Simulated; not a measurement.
Input for the program (plane-wave DFT, PAW):

```yaml
crystal:
  lattice:
    - [3.9675717784, 0.0, 0.0]
    - [0.0, 3.9675717784, 0.0]
    - [0.0, 0.0, 3.9675717784]
  atoms:
    - { symbol: Zr, position: [0.0, 0.0, 0.0] }
    - { symbol: Os, position: [0.5, 0.5, 0.0] }
    - { symbol: Os, position: [0.5, 0.0, 0.5] }
    - { symbol: Os, position: [0.0, 0.5, 0.5] }
basis:
  ecutwfc: 420
kpoints:
  mp_grid: { grid: [10, 10, 10] }
hamiltonian:
  xc: pbe
scf:
  occupations: { method: gaussian, width: 0.1 }
output:
  forces: true
  stress: true
  eigenvalues: true
  write_density: true
  write_potential: true
  elf: true
  volumetric_format: npy
```

Launched with
```bash
dft run input.yaml --threads 1 --pin off --max-ram 1331MiB --backend cpu --events-out ev --progress --plain --runs-dir out
```

Theory: DFT PBE, scalar-relativistic, plane waves, PAW.

Abridged output:

```
Pseudopotentials: kind: paw
Pseudopotential: Zr, paw, valence charge 12, recommended cutoff 420 eV (normal)
Pseudopotential: Os, paw, valence charge 16, recommended cutoff 420 eV (normal)
Functional definition: PBE
Crystal: 4 atoms, lattice volume = 62.456 Å³
Basis set: ecut = 420 eV, 1213 PW (Γ), exchange–correlation on 54×54×54 points (8 copies of the dense FFT grid, shifted against one another)
Bands: 36, of which v1, the nominal top of the filled ones, is band 30 counted from 1 (29 counted from 0)
Symmetry: 48 space group operations
Space group: Pm-3m (ITA 221), of the structure as read, at distance tolerance 4.0e-5 Å
k-points: 56 of 1000
Initial density: superposition of atomic densities (neutral atoms: chi_scale 0, normalization atom), corrected by the library's trained network
Initial wavefunctions: pseudopotential atomic-orbital guess
Functional: x = pbe(κ = 0.804, μ = 0.21951497), c = pbe(β = 0.06672455)
SCF iter   1: F=—  HF=-38337.554092 eV  |F-HF|=—  |Δ(HF+E_count)|=         —  Δρ=7.16e-3  dr2=4.01e-2  ethr=1.77e-3  ⟨swp⟩=4.8  Hψ=6463  notcnv=0
SCF iter   2: F=—  HF=-38337.551072 eV  |F-HF|=—  |Δ(HF+E_count)|=   3.02e-3  Δρ=3.66e-3  dr2=1.03e-2  ethr=6.69e-5  ⟨swp⟩=1.3  Hψ=2508  notcnv=0
SCF iter   3: F=—  HF=-38337.549814 eV  |F-HF|=—  |Δ(HF+E_count)|=   1.26e-3  Δρ=4.61e-4  dr2=1.09e-4  ethr=1.71e-5  ⟨swp⟩=2.0  Hψ=2610  notcnv=0
SCF iter   4: F=—  HF=-38337.549808 eV  |F-HF|=—  |Δ(HF+E_count)|=   5.59e-6  Δρ=5.94e-5  dr2=1.57e-6  ethr=1.81e-7  ⟨swp⟩=2.0  Hψ=2695  notcnv=0
SCF iter   5: F=—  HF=-38337.549864 eV  |F-HF|=—  |Δ(HF+E_count)|=   5.59e-5  Δρ=1.13e-5  dr2=1.01e-7  ethr=2.61e-9  ⟨swp⟩=2.1  Hψ=3443  notcnv=0
SCF iter   6: F=-38337.549864 eV  HF=-38337.549864 eV  |F-HF|=9.09e-10  |Δ(HF+E_count)|=   5.63e-9  Δρ=1.91e-6  dr2=2.04e-9  ethr=1.67e-10  ⟨swp⟩=9.0  Hψ=11036  notcnv=0
SCF 1 converged in 6 iterations: F = -38337.549864 eV  dr2 = 2.04e-9
SCF converged after 6 iterations
Free energy (F): -38337.549864 eV
Harris-Foulkes:  -38337.549864 eV  (|F-HF|=9.09e-10)
Internal energy: -38337.524313 eV  (E = F + TS)
E sigma→0 (E₀):  -38337.537089 eV
Entropy (-TS):   -0.025551 eV (-6.388 meV/atom)
Fermi energy:    22.067505 eV
--- Per-component energies (eV) ---
  E_band       = -334.099792
  E_kinetic    = 2025.925938
  E_local      = -3214.682251  (includes V_loc(G=0)·N_el)
  E_nonlocal   = 73.517058
  E_hartree    = 1267.728336
  E_xc         = -963.649416
  E_vxc        = -1045.533243  (∫ρ·V_xc dr)
  E_paw        = -29989.264428  (= ΣΔE_a)
  E_vpaw       = -708.785820  (= ΣTr[D̂ρ^β])
  E_aug_tail   = -0.000209  (compensation charges beyond the density's cutoff)
  E_ewald      = -7537.099342
  E_smearing   = -0.025551  (= −TS)
--- Forces (eV/Å), atoms counted from 1 ---
  atom   1  Zr     0.00000000     0.00000000     0.00000000
  atom   2  Os     0.00000000     0.00000000     0.00000000
  atom   3  Os     0.00000000     0.00000000     0.00000000
  atom   4  Os     0.00000000     0.00000000     0.00000000
--- Stress (GPa, compression-positive) ---
        3.901120       0.000000       0.000000
        0.000000       3.901120       0.000000
        0.000000       0.000000       3.901120
  P = ⅓ Tr σ = 3.9011 GPa (39.011 kbar)
--- Band table (eV; the first three rows and the last of 56) ---
  k-point 0: bands = ["-63.6132", "-63.5516", "-63.5516", "-25.6842", "-23.3156", "-23.3156", "-23.3156", "-22.9302", "-22.9302", "-22.9302", "-22.8024", "-22.8024", "-22.8024", "-3.8193", "-3.8193", "-3.8193", "13.2244", "16.1671", "16.1671", "16.2679", "16.8542", "16.8542", "16.8542", "20.5354", "20.5354", "20.5354", "22.9934", "22.9934", "24.5785", "25.1738", "25.1738", "25.1738", "25.3237", "25.3237", "25.3237", "27.1463"]
  k-point 1: bands = ["-63.6119", "-63.5529", "-63.5516", "-25.6864", "-23.3088", "-23.3088", "-23.3028", "-22.9324", "-22.9324", "-22.9310", "-22.8135", "-22.8073", "-22.8073", "-3.8334", "-3.8221", "-3.8221", "13.3709", "16.2530", "16.2897", "16.3675", "16.9147", "16.9587", "16.9587", "20.4176", "20.6105", "20.6105", "22.8452", "23.0140", "24.0259", "24.0259", "24.4011", "24.6777", "25.1744", "26.0831", "26.0831", "27.0218"]
  k-point 2: bands = ["-63.6080", "-63.5567", "-63.5516", "-25.6923", "-23.2900", "-23.2900", "-23.2663", "-22.9396", "-22.9396", "-22.9330", "-22.8455", "-22.8195", "-22.8195", "-3.8703", "-3.8297", "-3.8297", "13.7955", "16.4628", "16.6435", "16.6659", "17.0917", "17.2688", "17.2688", "20.0951", "20.8203", "20.8203", "22.4288", "22.7747", "22.7747", "23.0488", "23.3546", "23.8887", "25.1759", "25.9384", "25.9384", "26.7127"]
  k-point 55: bands = ["-63.5719", "-63.5719", "-63.5719", "-25.6753", "-23.5373", "-23.2028", "-23.2028", "-23.2028", "-22.8923", "-22.8923", "-22.7556", "-22.7556", "-22.7556", "-3.8669", "-3.8669", "-3.8669", "15.8507", "15.8507", "15.8507", "17.0300", "19.7199", "19.7199", "19.7199", "20.3593", "20.3593", "20.3593", "21.1036", "21.1036", "22.0216", "23.3801", "23.3801", "23.3801", "24.5978", "24.5978", "24.5978", "26.6372"]
```

The run converged.

Spin–orbit coupling is left out, which can shift energies with elements as heavy as these.

Timing: the PBE single point behind this (4 atoms in its input) took 14 s (wall time) on one thread (processor not recorded). The program was a development build.
